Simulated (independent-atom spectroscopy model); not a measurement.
## X-ray reflectivity of AlAs / GaAs

Simulated: specular X-ray reflectivity by Parratt recursion with Névot-Croce roughness and Henke factors; no beam divergence or background; θ is the grazing angle of incidence, not 2θ. Photon energy 8047.8 eV; layers from the top.

```tsv
layer	density (g/cm³)	thickness (nm)	roughness of its top (nm)
AlAs	3.58	12.9	0.69
GaAs	5.32	substrate	0.64
```

| θ (°) | log₁₀ R |
| --- | --- |
| 0.1 | -0.01 |
| 0.15 | -0.02 |
| 0.2 | -0.03 |
| 0.25 | -0.06 |
| 0.3 | -0.32 |
| 0.35 | -1.43 |
| 0.4 | -1.41 |
| 0.45 | -1.70 |
| 0.5 | -2.19 |
| 0.55 | -2.95 |
| 0.6 | -3.14 |
| 0.65 | -2.82 |
| 0.7 | -2.75 |
| 0.75 | -2.89 |
| 0.8 | -3.21 |
| 0.85 | -3.74 |
| 0.9 | -4.22 |
| 0.95 | -3.91 |
| 1 | -3.71 |
| 1.05 | -3.72 |
| 1.1 | -3.90 |
| 1.15 | -4.27 |
| 1.2 | -4.87 |
| 1.25 | -5.01 |
| 1.3 | -4.65 |
| 1.35 | -4.52 |
| 1.4 | -4.58 |
| 1.45 | -4.81 |
| 1.5 | -5.25 |
| 1.55 | -5.88 |
| 1.6 | -5.73 |
| 1.65 | -5.41 |
| 1.7 | -5.32 |
| 1.75 | -5.42 |
| 1.8 | -5.70 |
| 1.85 | -6.22 |
| 1.9 | -6.87 |
| 1.95 | -6.48 |
| 2 | -6.19 |
| 2.05 | -6.15 |
| 2.1 | -6.30 |
| 2.15 | -6.63 |
| 2.2 | -7.26 |
| 2.25 | -7.83 |
| 2.3 | -7.27 |
| 2.35 | -7.04 |
| 2.4 | -7.04 |
| 2.45 | -7.22 |
| 2.5 | -7.62 |
| 2.55 | -8.39 |

The reflectivity stays below one half from 0.3° on. Away from its ends the grid shows 7 minima deeper than 0.02 in log₁₀ R, and log₁₀ R is -8.4 at 2.55°.
